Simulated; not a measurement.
Structure search for CuNi2

Computed with DFT PBE, scalar-relativistic, plane waves, PAW. Settings: cutoff 420 eV, Γ-centred meshes spaced at most about 0.3 Å⁻¹, and about 0.25 Å⁻¹ or finer for metals (2π included), Gaussian smearing. Spin is collinear in cells that carry moments; the others ran without spin or lost their moments.

Energies over the elements count from the elements' standard structures at the same level, with no fitted energy shifts.

These are static total energies at zero pressure. Only the structures computed here compete, so a lower one can exist. The k mesh leaves some 4 meV/atom of noise in the energy of each metallic cell. A magnetic state wasn't ruled out in cells without spin, among them Fd-3m. The magnetic state reached may not be the lowest.

Invented guesses were relaxed alike, and ends that match in structure, energy and magnetic state were merged. ΔE counts from the first row. Coordination counts all near atoms (those within 1.25 times the shortest distance at each site; a plus sign parts nearer from farther groups). The ends were matched against large subsets of the Crystallography Open Database and the Materials Project, so a missing match doesn't prove that a structure is unreported.

```tsv
#	reached from	type and space group	atoms	Å³/atom	coordination	ΔE (meV/atom)	gap on mesh (eV)	moments	in databases
1	Cu and Ni ordered on hcp sites	P-3m1 (No. 164)	6	11.2	Cu 12, Ni 12	0	0.00	parallel, 0.6 μB	no match
2	Cu and Ni ordered on hcp sites	P-6m2 (No. 187)	6	11.2	Cu 12, Ni 12	5	0.00	parallel, 0.5 μB	no match
3	Cu and Ni ordered on hcp sites	P6_3/mmc (No. 194)	6	11.2	Cu 12, Ni 12	10	0.00	parallel, 0.5 μB	no match
4	cubic Laves (C15) type (Fd-3m)	cubic Laves (C15), Fd-3m (No. 227)	6	11.7	Cu 16, Ni 6+6	136	0.00	none	no match
5	fluorite type (Fm-3m)	fluorite, Fm-3m (No. 225)	3	13.3	Cu 8, Ni 4+6	537	0.00	parallel, 0.5 μB	no match
```

The first two are tied within the noise. The first: Space group P-3m1 (No. 164), trigonal, a = 2.503 Å, c = 12.411 Å. Cu is surrounded by 9 Cu at 2.50–2.58 Å and 3 Ni at 2.55 Å; Ni on its first site has 9 Ni at 2.49–2.50 Å and 3 Cu at 2.55 Å; Ni on its second site has 12 Ni at 2.49–2.50 Å. Its energy over the elements is +0.03 eV/atom. An observed structure of this formula, if there is one, may be missing.

```
CELL_PARAMETERS angstrom
2.50346 0.00000 0.00000
-1.25173 2.16806 0.00000
0.00000 0.00000 12.41150
ATOMIC_POSITIONS crystal
Cu 0.33333 0.66667 0.08600
Cu 0.66667 0.33333 0.91400
Ni 0.33333 0.66667 0.74522
Ni 0.33333 0.66667 0.41819
Ni 0.66667 0.33333 0.25478
Ni 0.66667 0.33333 0.58181
```

The second: Space group P-6m2 (No. 187), hexagonal, a = 2.500 Å, c = 12.433 Å. Around Cu lie 6 Cu at 2.50 Å and 6 Ni at 2.54–2.55 Å; around Ni on a site of symmetry -6m2 lie 12 Ni at 2.49–2.50 Å; Ni on a site of symmetry 3m has 9 Ni at 2.49–2.50 Å and 3 Cu at 2.55 Å; Ni on a second site of symmetry -6m2 is surrounded by 6 Ni at 2.50 Å and 6 Cu at 2.54 Å. Counting all near atoms, the first and the second both have Cu 12, Ni 12. Cells relaxed within their symmetry can be saddle points.

```
CELL_PARAMETERS angstrom
2.49959 0.00000 0.00000
-1.24980 2.16471 0.00000
0.00000 0.00000 12.43269
ATOMIC_POSITIONS crystal
Cu 0.00000 0.00000 0.16789
Cu 0.00000 0.00000 0.83211
Ni 0.00000 0.00000 0.50000
Ni 0.33333 0.66667 0.33701
Ni 0.33333 0.66667 0.66299
Ni 0.33333 0.66667 0.00000
```

Some candidate types were left out of the draw beforehand, so a known form may be missing.
